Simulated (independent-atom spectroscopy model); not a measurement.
Ion backscattering of Tl₃Sn

Material: Tl₃Sn, density 10.17 g/cm³ (from a DFT-relaxed cell). Calculated for a thin film: kinematic factor at the mean atomic weight, Rutherford cross section in the laboratory frame with L'Ecuyer screening, area = atoms × cross section. Energy loss, isotope splitting and nuclear resonances are left out, resolution is ideal, and atoms about as light as the ion give no peak.

Conditions: 2 MeV ⁴He ions, scattering angle 165°.

```
energy (keV)  assignment  relative intensity  kinematic factor  cross section (b/sr)
        1752          Sn                12.8            0.8758                  3.31
        1852          Tl               100.0            0.9259                  8.64
```
